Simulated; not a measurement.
Consider the following.

BaTe (rock salt, Fm-3m), a = 7.063 Å, b = 7.063 Å, c = 7.063 Å, α = 90.00°, β = 90.00°, γ = 90.00°; the cell used has 2 atoms.

This is the r²SCAN-relaxed structure.

### Question
All from the unnamed program at the r²SCAN level (PAW), unless another level is named. Predict the Bader charges.

### Answer
Ba +1.43, Te -1.43 e.

The cell was relaxed with r²SCAN under the symmetry of its start. Scalar-relativistic: spin–orbit coupling is off unless named, which matters more the heavier the elements.

Potentials: the later of the program's two PAW sets.
